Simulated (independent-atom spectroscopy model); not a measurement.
# Angle-resolved photoemission from 4 nm CaF₂ on SrTiO₃

Calculated: angle-resolved photoelectron peak ratio of a uniform film on a substrate, with effective attenuation lengths from TPP-2M inelastic mean free paths (nominal band gaps) corrected for elastic scattering by the single-scattering albedo, Dirac-Hartree-Slater cross sections, magic-angle geometry in the dipole approximation. Angles are from the surface normal. Film CaF₂ (2.87 g/cm³) on SrTiO₃ (5.12 g/cm³), photon energy 9251.7 eV, peaks Ca 1s (film) and Ti 1s (substrate).

Attenuation lengths: 11.2 nm for the film peak in the film, 9.39 nm for the substrate peak in the film and 5.83 nm in the substrate.

The ratio is R = R∞·[1 − exp(−d/(L_f cos θ))]/exp(−d/(L_s cos θ)), with L_f and L_s the first two lengths and R∞ = 1.800 the ratio of the bulk signals, which holds the third.

```tsv
emission angle (°)	film/substrate ratio
0	0.830
10	0.847
20	0.899
30	0.998
40	1.17
45	1.31
50	1.49
55	1.76
```
